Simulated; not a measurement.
The lowest calculated structure of ZrO$_{2}$ and denser ones, each relaxed at zero pressure. Computed with PBEsol (plane waves to 420 eV, PAW, scalar-relativistic).

| structure | E − E(first row) (eV/atom) | V (Å³/atom) |
|---|---|---|
| P2₁/c, mP12, AFLOW prototype A2B_mP12_14_2e_e (C43, as in ZrO2) | 0 | 11.63 |
| I4/mcm, tI12 | 0.67 | 10.84 |
| P-62m, hP9, AFLOW prototype A2B_hP9_189_fg_bc (C22, as in Fe2P) | 0.095 | 9.83 |
| Pnma, oP12, AFLOW prototype A2B_oP12_62_2c_c (C23, as in PbCl2) | 0.068 | 9.94 |
| P-3, hP9 | 0.169 | 10.24 |
| Fm-3m, cF12, fluorite type | 0.048 | 10.82 |

### Question
Estimate from H = E + PV, with the volumes held at these values, the pressure at which each denser structure becomes more favourable than the first row. Which of these comes first?

### Answer
The enthalpies cross at P = ΔE / (−ΔV); 1 eV/Å³ is 160.2 GPa.
- Pnma, oP12, AFLOW prototype A2B_oP12_62_2c_c (C23, as in PbCl2): 0.068 / (11.63 − 9.94) × 160.2 ≈ 6.4 GPa
- P-62m, hP9, AFLOW prototype A2B_hP9_189_fg_bc (C22, as in Fe2P): 0.095 / (11.63 − 9.83) × 160.2 ≈ 8.5 GPa
- Fm-3m, cF12, fluorite type: 0.048 / (11.63 − 10.82) × 160.2 ≈ 9.5 GPa
- P-3, hP9: 0.169 / (11.63 − 10.24) × 160.2 ≈ 19 GPa
- I4/mcm, tI12: 0.67 / (11.63 − 10.84) × 160.2 ≈ 140 GPa (too high for this estimate to mean much)

First among these: Pnma, oP12, AFLOW prototype A2B_oP12_62_2c_c (C23, as in PbCl2), near 6.4 GPa. This leaves out the compression of both phases, so the common tangent of the full E(V) curves can lie elsewhere, the more so the higher the pressure; energy differences of these cells are good to about 0.01 eV/atom. The orthorhombic Pbca phase, which in experiment comes between the monoclinic and the cotunnite-type phase, is not in the table.

Probably no minimum, since a slightly shaken restart fell lower: I4/mcm, tI12 (by 0.61 eV/atom, to I4₁/amd). The fluorite-type cell came back to cubic from a shaken start without symmetry, but in a cell doubled along one primitive vector, which has no room for the tetragonal distortion: at zero temperature cubic ZrO$_{2}$ is unstable towards the tetragonal phase, which is not in the table.  2 generated cells of layers, chains or molecules, poorly bound without dispersion, are left out. Each run could gain symmetry but not lose that of its start, so entries can be saddle points. From databases, or of a type measured for this composition: P2₁/c, mP12, AFLOW prototype A2B_mP12_14_2e_e (C43, as in ZrO2); Fm-3m, cF12, fluorite type. The Pnma cell (cotunnite type) is a known high-pressure phase of ZrO$_{2}$; the others are generated cells (placed on structure types, drawn at random, substituted or restacked) that were not matched to a known phase here. Energies are at zero temperature and pressure, without zero-point motion. No spin polarisation in the result. The d or f electrons are treated with no Hubbard U. Gaps of cells over 8 atoms come from the SCF mesh and high-symmetry points alone.
